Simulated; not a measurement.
**Question.** Each is relaxed and computed with an electronic-structure code at the r²SCAN level (PAW). Which is the only one with a gap?
A. LiLaGe2, Pnma (Ge on 4c, Ge on 4c, La on 4c, Li on 4c)
B. LaSiNi4, Cmmm (La on 2a, Si on 2c, Ni on 4i, Ni on 4f)
C. LaOF, R-3m (La on 6c, O on 6c, F on 6c)
D. La2Zn6Ge3, P-62m (La on 2c, Zn on 3g, Zn on 3f, Ge on 3g)

**Answer.** C, LaOF, R-3m (La on 6c, O on 6c, F on 6c). LaOF: gap 4.67 eV; LaSiNi4: metal; LiLaGe2: metal; La2Zn6Ge3: metal. Standing as an ambient phase not checked: LaOF, R-3m (La on 6c, O on 6c, F on 6c); LaSiNi4, Cmmm (La on 2a, Si on 2c, Ni on 4i, Ni on 4f); LiLaGe2, Pnma (Ge on 4c, Ge on 4c, La on 4c, Li on 4c); La2Zn6Ge3, P-62m (La on 2c, Zn on 3g, Zn on 3f, Ge on 3g). All cells were relaxed under the symmetry of their starts (and spin orders); stability against distortions was not tested throughout. Rows with no word on spin ran without spin polarisation. Scalar-relativistic: spin–orbit coupling is off unless named, which matters more the heavier the elements.

Potentials: the later of the program's two PAW sets.
